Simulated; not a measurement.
CdTe (wurtzite, P6_3mc), PBEsol (plane waves, PAW), all energies at zero smearing, with the estimated change up to a 700 eV cutoff added, with one set of potentials and settings (totals compare only within such a set). Cell of 4 atoms (2 Cd, 2 Te): -30172.986 eV.

```tsv
element	reference phase	E (eV/atom)
Cd	P6_3/mmc, 2 atoms in the cell	-8184.1338
Te	P3_121, 3 atoms in the cell	-6901.6024
```

Formation energy per atom, worked out: (-30172.986 − 2×(-8184.1338) − 2×(-6901.6024))/4 = -0.378 eV/atom (-37 kJ per mol of atoms), at 0 K, without zero-point energy or fitted corrections.

The first step of the workflow began from a Materials Project structure, measured or hypothetical; the Crystallography Open Database copy checked does not list it. It is not the phase usual at ambient conditions (space group No. 216). Symmetry was held in the PBEsol relaxation; whether a distortion lowers the energy is not shown. The references are the lowest solids computed at this level, not always the standard phases. Scalar-relativistic: spin–orbit coupling is off unless named, which matters more the heavier the elements.

Potentials: the earlier of the program's two PAW sets. The files were generated under PBE; for other functionals the program regenerates the frozen cores, and for LDA and PBEsol the local potential too.
